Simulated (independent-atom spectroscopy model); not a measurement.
Photoelectron survey of TiAu₄

Material: TiAu₄, density 16.342 g/cm³ (from a DFT-relaxed cell). Simulated without chemical shifts from Dirac-Slater cross sections, dipole angular factors and TPP-2M paths; analyser transmission is flat. The TPP-2M gap parameter is set to 0, which shortens the paths if the solid is an insulator. At this photon energy non-dipole terms are ignored and TPP-2M is extrapolated. Listed are full shells bound by more than 14 eV, with kinetic energy above 150 eV and area above 1 % of the strongest (a doublet is listed only if both partners pass the cuts on binding and kinetic energy, and then whole if its stronger partner passes 1 %); Auger lines and the 2s levels of N, O and F are left out, and shallow levels are bands in real solids.

Conditions: photon energy 2984.3 eV, 45° between source and analyser.

Peaks as binding energy (eV) (assignment, relative intensity): 57.2 (Au 5p3/2, 4.4), 74.2 (Au 5p1/2, 2.2), 83.9 (Au 4f7/2, 13.6), 87.6 (Au 4f5/2, 10.9), 107.2 (Au 5s, 2.0), 335.1 (Au 4d5/2, 36.0), 353.2 (Au 4d3/2, 25.7), 453.8 (Ti 2p3/2, 2.0), 460.2 (Ti 2p1/2, 1.0), 546.3 (Au 4p3/2, 22.4), 560.9 (Ti 2s, 2.1), 642.7 (Au 4p1/2, 10.0), 762.1 (Au 4s, 7.4), 2206.0 (Au 3d5/2, 100.0), 2291.0 (Au 3d3/2, 66.9).
